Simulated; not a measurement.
Free-standing sheets of LiF, flat honeycomb layer and ZrO2, P-4m2 layer are relaxed with plane-wave PAW r²SCAN+D4, and their levels computed with HSE06. Aligned at the vacuum level, what band offsets and what type of junction result?

LiF: VBM -9.46, CBM -0.81 eV; ZrO2: VBM -8.62, CBM -2.66 eV. Valence offset 0.84 eV (ZrO2 higher), conduction offset 1.85 eV (ZrO2 lower): type I (straddling).

Natural alignment of Kohn–Sham levels: no interface dipole, strain or quasiparticle shift.

All cells were relaxed under the symmetry of their starts (and spin orders); stability against distortions was not tested throughout. Rows with no word on spin ran without spin polarisation. Spin–orbit coupling is left out wherever it is not named. Constructed layers (a layer type filled with these elements): LiF, flat honeycomb layer; ZrO2, P-4m2 layer.

Potentials: the later of the program's two PAW sets.

Edges and masses are those of Kohn–Sham bands, whose gap is no quasiparticle gap.
